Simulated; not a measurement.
## Calculated with an electronic-structure code: RbP₃I, settings compared

Launch command:

```bash
dft run input.yaml --threads 1 --pin off --max-ram 2560MiB --backend cpu --events-out ev --progress --plain --runs-dir out
```

The input file (plane waves):

```yaml
crystal:
  lattice:
    - [4.923551, 0.0, 0.0]
    - [0.0, 4.923551, 0.0]
    - [0.0, 0.0, 4.923551]
  atoms:
    - { symbol: Rb, position: [0.0, 0.0, 0.0] }
    - { symbol: I, position: [0.5, 0.5, 0.5] }
    - { symbol: P, position: [0.5, 0.5, 0.0] }
    - { symbol: P, position: [0.0, 0.5, 0.5] }
    - { symbol: P, position: [0.5, 0.0, 0.5] }
  symmetry: { tolerance: 0.0003 }
kpoints:
  mp_grid: { grid: [4, 4, 4], shift: [0, 0, 0] }
magnetization:
  spin_polarized: false
scf:
  occupations: { method: fermi_dirac }
hamiltonian:
  pseudopotentials: { kind: paw }
  xc: pbesol
basis:
  ecutwfc: 420
output:
  forces: true
  stress: true
  eigenvalues: true
```

Origin of the cell: a known structure type with other elements, at an estimated volume, so it need not be a known compound.

The smearing width isn't typed, so it takes its default of 0.1 eV.

Output of this run (shortened):

```
SCF iter   1: F=—  HF=-12863.893514 eV  Δρ=1.11e-2  dr2=3.03e-1
SCF iter   2: F=—  HF=-12863.835603 eV  Δρ=6.38e-3  dr2=1.06e-1
SCF iter   3: F=—  HF=-12863.807680 eV  Δρ=1.39e-3  dr2=1.82e-3
SCF iter   4: F=—  HF=-12863.807061 eV  Δρ=5.16e-4  dr2=2.23e-4
SCF iter   5: F=—  HF=-12863.807032 eV  Δρ=8.69e-5  dr2=2.02e-5
SCF iter   6: F=—  HF=-12863.807016 eV  Δρ=3.73e-5  dr2=2.75e-6
SCF iter   7: F=—  HF=-12863.807015 eV  Δρ=8.27e-6  dr2=1.74e-7
SCF iter   8: F=-12863.807015 eV  HF=-12863.807015 eV  Δρ=2.96e-6  dr2=8.08e-9
SCF 1 converged in 8 iterations: F = -12863.807015 eV  dr2 = 8.08e-9
SCF converged after 8 iterations
Free energy (F): -12863.807015 eV
Harris-Foulkes:  -12863.807015 eV  (|F-HF|=1.17e-9)
Internal energy: -12863.673575 eV  (E = F + TS)
E sigma→0 (E₀):  -12863.740295 eV
Entropy (-TS):   -0.133440 eV (-26.688 meV/atom)
Fermi energy:    7.427356 eV
--- Per-component energies (eV) ---
  E_band       = -406.296042
  E_kinetic    = 598.452972
  E_local      = -2950.628645  (includes V_loc(G=0)·N_el)
  E_nonlocal   = 190.479619
  E_hartree    = 1340.206030
  E_xc         = -440.349638
  E_vxc        = -448.160173  (∫ρ·V_xc dr)
  E_paw        = -8968.024167  (= ΣΔE_a)
  E_vpaw       = -476.850659  (= ΣTr[D̂ρ^β])
  E_aug_tail   = 0.000012  (compensation charges beyond the density's cutoff)
  E_ewald      = -2634.483859
  E_core_change = 0.674101  (= ΣΔE_core)
  E_smearing   = -0.133440  (= −TS)
  Σ components = -12863.807015   (vs F -12863.807015, Δ=0.00e0)
--- Forces (eV/Å), atoms counted from 1 ---
  atom   1  Rb    -0.000000     0.000000     0.000000
  atom   2  I      0.000000    -0.000000     0.000000
  atom   3  P     -0.000000    -0.000000     0.000000
  atom   4  P      0.000000     0.000000    -0.000000
  atom   5  P     -0.000000    -0.000000     0.000000
  max |Σ_I F_I| component: 0.0 eV/Å
--- Stress (GPa, compression-positive) ---
       11.607332       0.000000       0.000000
        0.000000      11.607332       0.000000
        0.000000      -0.000000      11.607332
  P = ⅓ Tr σ = 11.6073 GPa (116.073 kbar)
```

The same input was run again with these changes:

1. `scf.initial_density.chi_scale` default → 0.3; `basis.ecutwfc` 420 → "40.4 Ry"; `scf.algorithm` default → density_mixing
2. `scf.lower_state_search` default → "off"
3. `scf.eigensolver.kind` default → davidson; `basis.precision` default → f64; `scf.occupations.method` fermi_dirac → cold; `scf.occupations.width` default → 0.001
4. `hamiltonian.pseudopotentials` { kind: paw } → { kind: paw, source: jth }

| run | end | SCF iterations | P (GPa) | max force component (eV/Å) | moment (μB) | ΔE(σ→0) (meV/atom) |
| --- | --- | --- | --- | --- | --- | --- |
| base | converged | 8 | 11.61 | 0.000 | – | 0 |
| 1 | converged | 10 | 11.60 | 0.000 | – | -0.67 |
| 2 | converged | 8 | 11.61 | 0.000 | – | 0.00 |
| 3 | converged | 8 | 11.18 | 0.000 | – | 2.51 |
| 4 | input refused | 0 | – | – | – | – |

Energies are compared only where functional, datasets, charge and starting cell are the same.

Caveats of the base run: no moments, though an odd count or open d shells may carry them; no spin-orbit coupling, though heavy elements are present; the k mesh is coarse if the cell is a metal.

The base run took 1.5 s on 1 thread of Intel(R) Xeon(R) 6975P-C (Granite Rapids), with other jobs on the host, peak memory 0.43 GiB, from the program's own first density.
